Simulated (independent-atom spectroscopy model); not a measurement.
# X-ray reflectivity of TiO₂ / B₄C / IrO₂ / ZrN / SiC

Simulated: specular X-ray reflectivity by Parratt recursion with Névot-Croce roughness and Henke factors; no beam divergence or background; θ is the grazing angle of incidence, not 2θ. Photon energy 8047.8 eV; layers from the top.

| layer | density (g/cm³) | thickness (nm) | roughness of its top (nm) |
| --- | --- | --- | --- |
| TiO₂ | 4.04 | 43.6 | 0.65 |
| B₄C | 2.23 | 3.27 | 0.74 |
| IrO₂ | 10.15 | 10.8 | 0.51 |
| ZrN | 6.48 | 11.6 | 0.82 |
| SiC | 3.21 | substrate | 0.41 |

```csv
θ (°),log₁₀ R
0.06,-0.01
0.07,-0.01
0.08,-0.01
0.09,-0.01
0.1,-0.02
0.11,-0.02
0.12,-0.02
0.13,-0.02
0.14,-0.03
0.15,-0.03
0.16,-0.03
0.17,-0.03
0.18,-0.04
0.19,-0.04
0.2,-0.04
0.21,-0.05
0.22,-0.05
0.23,-0.06
0.24,-0.07
0.25,-0.08
0.26,-0.10
0.27,-0.12
0.28,-0.19
0.29,-0.40
0.3,-0.56
0.31,-0.41
0.32,-0.82
0.33,-1.52
0.34,-0.52
0.35,-0.42
0.36,-0.56
0.37,-1.01
0.38,-1.00
0.39,-0.64
0.4,-0.56
0.41,-0.64
0.42,-0.86
0.43,-1.21
0.44,-1.29
0.45,-0.99
```

The reflectivity stays below one half from 0.29° on. Away from its ends the grid shows 4 minima deeper than 0.02 in log₁₀ R, and log₁₀ R is -1.0 at 0.45°.
